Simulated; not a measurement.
CaSi3Ir:
```cif
data_Ca2Ir2Si6
_chemical_formula_sum 'Ca2 Si6 Ir2'
_space_group_name_H-M_alt 'I4mm'
_space_group_IT_number 107
_space_group_name_Hall 'I 4 -2'
_cell_length_a 4.21567
_cell_length_b 4.21567
_cell_length_c 9.90041
_cell_angle_alpha 90.000
_cell_angle_beta 90.000
_cell_angle_gamma 90.000
loop_
_atom_site_label
_atom_site_type_symbol
_atom_site_symmetry_multiplicity
_atom_site_Wyckoff_symbol
_atom_site_fract_x
_atom_site_fract_y
_atom_site_fract_z
_atom_site_occupancy
Ca1 Ca 2 a 0.00000 0.00000 0.99992 1
Si1 Si 2 a 0.00000 0.00000 0.40853 1
Si2 Si 4 b 0.00000 0.50000 0.25926 1
Ir1 Ir 2 a 0.00000 0.00000 0.64715 1
```
(The calculation used a cell of 5 atoms; values per cell refer to that cell.)

Relaxed with PBE.

Which orbitals make up the states near the Fermi level in plane-wave PAW PBE?

Within 0.5 eV of the Fermi level: Si 3p 52 %, Ir 5d 20 %, Si 3s 11 %, outside the projected shells 13 %. Projections are on Löwdin-orthogonalised atomic valence shells; empty p or d shells of many metals are not among them.

Tabulate the density of states.

States/eV per cell of 5 atoms, in 0.25 eV bins, energy from the Fermi level.

```csv
E (eV),total,Si 3p,Ir 5d,Si 3s
-7.85,1.24,0.36,0.11,0.63
-7.60,1.01,0.28,0.11,0.52
-7.35,1.03,0.28,0.13,0.54
-7.10,1.32,0.34,0.20,0.68
-6.85,1.82,0.45,0.32,0.92
-6.60,1.88,0.42,0.39,0.95
-6.35,1.41,0.32,0.29,0.72
-6.10,0.84,0.31,0.15,0.31
-5.85,0.47,0.29,0.07,0.03
-5.60,0.70,0.41,0.17,0.05
-5.35,1.16,0.67,0.33,0.07
-5.10,2.01,1.21,0.61,0.07
-4.85,3.95,2.00,1.66,0.10
-4.60,4.20,1.95,1.86,0.20
-4.35,4.47,1.73,2.38,0.17
-4.10,4.28,1.64,2.25,0.15
-3.85,3.42,1.30,1.77,0.11
-3.60,4.25,1.46,2.39,0.10
-3.35,1.72,0.54,1.08,0.03
-3.10,3.08,0.79,2.15,0.05
-2.85,4.09,0.86,2.87,0.16
-2.60,3.27,0.93,1.93,0.19
-2.35,3.63,1.34,1.82,0.19
-2.10,4.24,1.85,1.84,0.21
-1.85,2.82,1.31,1.09,0.17
-1.60,2.16,1.06,0.74,0.14
-1.35,2.29,1.13,0.71,0.19
-1.10,2.33,1.14,0.73,0.18
-0.85,2.58,1.32,0.66,0.26
-0.60,2.47,1.27,0.53,0.30
-0.35,2.33,1.18,0.51,0.27
-0.10,2.02,1.02,0.41,0.24
0.15,1.61,0.85,0.30,0.18
0.40,1.31,0.74,0.22,0.12
0.65,1.22,0.69,0.22,0.10
0.90,1.41,0.76,0.27,0.12
1.15,1.59,0.78,0.27,0.18
1.40,1.50,0.69,0.22,0.20
1.65,1.29,0.58,0.14,0.14
1.90,1.36,0.58,0.10,0.12
2.15,1.65,0.60,0.14,0.17
2.40,1.80,0.61,0.17,0.23
2.65,2.32,0.74,0.26,0.39
2.90,3.36,1.01,0.33,0.45
3.15,4.28,1.27,0.38,0.42
3.40,4.67,1.33,0.35,0.39
3.65,4.08,1.24,0.28,0.31
3.90,4.87,1.53,0.30,0.38
4.15,5.22,1.52,0.24,0.32
4.40,4.29,1.04,0.16,0.24
4.65,4.66,0.85,0.15,0.20
4.90,4.52,0.69,0.12,0.17
```

The workflow started from a Materials Project entry (that database holds measured and hypothetical structures alike); the Crystallography Open Database copy checked does not list it. Its standing as an ambient phase is unchecked. The cell was relaxed with PBE under the symmetry of its start; its stability against distortions is not shown here. No spin polarisation was allowed. Scalar-relativistic: spin–orbit coupling is off unless named, which matters more the heavier the elements.

Potentials: the later of the program's two PAW sets.
